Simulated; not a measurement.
An input:

Input:
```yaml
crystal:
  lattice:
    - [-2.51, 2.51, 2.51]
    - [2.51, -2.51, 2.51]
    - [2.51, 2.51, -2.51]
  atoms:
    - { symbol: Ba, position: [0.0, 0.0, 0.0] }
kpoints:
  mp_grid: { grid: [9, 9, 9] }
basis: { xc_grid: 2 }
hamiltonian:
  xc: lda
  pseudopotentials: { paw: { folder: ./paw }, kind: paw }
scf:
  occupations: { method: gaussian, width: 0.1 }
relax:
  f_tol: 0.02
  max_steps: 150
  cell: {}
output: { eigenvalues: true }
```

**Question.** How many symmetry operations and irreducible k-points will the run report?

**Answer.** 48 operations, 35 of 729 k-points.

**Question.** With a cutoff of 420 eV, how many plane waves at Γ?

**Answer.** 1253.

It took about 7 core-seconds (a rough figure) on shared server cores.

Space group Im-3m (bcc (W type)). Symmetry was held in the LDA relaxation. Spin–orbit coupling is left out wherever it is not named.

Potentials: the earlier of the program's two PAW sets. The files were generated under PBE; for other functionals the program regenerates the frozen cores, and for LDA and PBEsol the local potential too.

The program is a plane-wave DFT code.
